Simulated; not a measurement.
Relaxed NbN (rock salt):

```yaml
crystal:
  lattice:
    - [0.00000, 2.21059, 2.21059]
    - [2.21059, 0.00000, 2.21059]
    - [2.21059, 2.21059, 0.00000]
  atoms:
    - { symbol: N, position: [0.00000, 0.00000, 0.00000] }
    - { symbol: Nb, position: [0.50000, 0.50000, 0.50000] }
```

In each cell atom 2 (Nb, nearest neighbour N at 2.211 Å; its periodic images, 3.1 Å or more away, move with it) moves by s·(0.000, 0.000, 1.000) (along Cartesian z), the rest being held.

Calculation: PBE (plane waves to 420 eV, PAW, scalar-relativistic). k mesh 15×15×15 (Γ-centred), Fermi-Dirac smearing 0.05 eV. The energy includes the smearing's −TS. With partly filled bands, energies and forces of such displacements shift with the k mesh and the smearing. NbN is run without spin polarisation. NbN was relaxed with its symmetry unable to fall. The PAW data are the program's earlier set. This is a high-temperature form of NbN. The zero of ΔE is the undisplaced structure. The last digit holds for this mesh only.

```tsv
s (Å)	ΔE (meV/cell)
-0.440	1053.7
-0.352	575.6
-0.264	283.5
-0.176	withheld
-0.088	26.1
0.000	0.0
0.088	26.1
0.176	withheld
0.264	283.5
0.352	575.6
0.440	1053.7
```

### Question
Fit an even polynomial form (powers 2, 4, 6) to the given rows and predict ΔE at s = -0.176.

### Answer
Least squares on the 9 given rows: ΔE = (3366)·s² + (9639)·s⁴ + (5623)·s⁶, in meV/cell with s in Å; root-mean-square residual 0.28 meV/cell. At -0.176 the fit gives 113.7 meV/cell; the calculation gives 116.1 meV/cell, so the interpolation is off by -2.4 (-2.1 %). The quadratic term alone would give 104.3 meV/cell.

(A displaced cell: forces are minus the slopes of the energy, force constants its curvatures, and phonons follow from these.)
